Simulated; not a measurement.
Values for one crystal, relaxed and computed with r²SCAN (plane waves, PAW); other levels are named.

| Property | Result |
|---|---|
| Volume per atom | 12.82 Å³ |
| Electronic character | metallic (no gap) |
| Density of states at the Fermi level | 0.95 states/eV per atom (mean over ±0.08 eV) |
| Formation energy from the elements (no fitted shifts) | 0.096 eV/atom |

**Question.** Pick the material that matches.
A. MoW, Cmcm (W on 4c, Mo on 4c)
B. MoW, rock salt
C. AgW, Cmcm (Ag on 4c, W on 4c)
D. Co7W6, R-3m (Pearson symbol hR13)

**Answer.** D, Co7W6, R-3m (Pearson symbol hR13)

The start of the workflow was typed in or built on a structure type; neither database checked (COD, Materials Project) lists it. Its standing as an ambient phase is unchecked. The cell was relaxed with r²SCAN under the symmetry of its start; whether a distortion lowers the energy is not shown. Magnetic state: ferromagnetic, the only order run, not a proven ground state. Other orbital occupations within this spin state were not tried. The references are the lowest solids computed at this level, not always the standard phases. Spin–orbit coupling is left out wherever it is not named.

Potentials: the earlier of the program's two PAW sets.
